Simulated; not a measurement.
CaS (rock salt)

Space group Fm-3m (No. 225); a = 5.696 Å, b = 5.696 Å, c = 5.696 Å, α = 90.00°, β = 90.00°, γ = 90.00°

```
atom  site  symmetry       x       y       z
----  ----  --------  ------  ------  ------
Ca      4a      m-3m  0.0000  0.0000  0.0000
S       4b      m-3m  0.5000  0.5000  0.5000
```
(The calculation used a cell of 2 atoms; values per cell refer to that cell.)

This relaxed cell (volume V₀) is scaled evenly in all directions, its shape held. Symmetry pins the atoms to their sites.

These are r2SCAN (plane waves to 500 eV, PAW, scalar-relativistic) values and carry that method's errors. k mesh 11×11×11 (Γ-centred), Fermi-Dirac smearing 0.05 eV. The energy includes the smearing's −TS. Compression counts positive. CaS was relaxed with its symmetry unable to fall. ΔE is measured from the relaxed starting cell.

```
V (Å³/cell)  P (GPa)  ΔE (meV/atom)
-----------  -------  -------------
43.42           4.31           17.7
43.98           3.34            [?]
44.53           2.42            [?]
45.09           1.56            [?]
45.64           0.76            0.6
46.20           0.00            0.0
46.75          -0.72            0.6
47.30          -1.39            [?]
47.86          -2.02            [?]
48.41          -2.61            9.4
48.97          -3.17           14.4
```

### Question
What belongs in the gaps?

### Answer

- 43.98, ΔE (meV/atom): 11.1
- 44.53, ΔE (meV/atom): 6.1
- 45.09, ΔE (meV/atom): 2.6
- 47.30, ΔE (meV/atom): 2.5
- 47.86, ΔE (meV/atom): 5.4

(A scan under strain: stresses follow from slopes of the energy per volume, elastic moduli from its curvatures.)
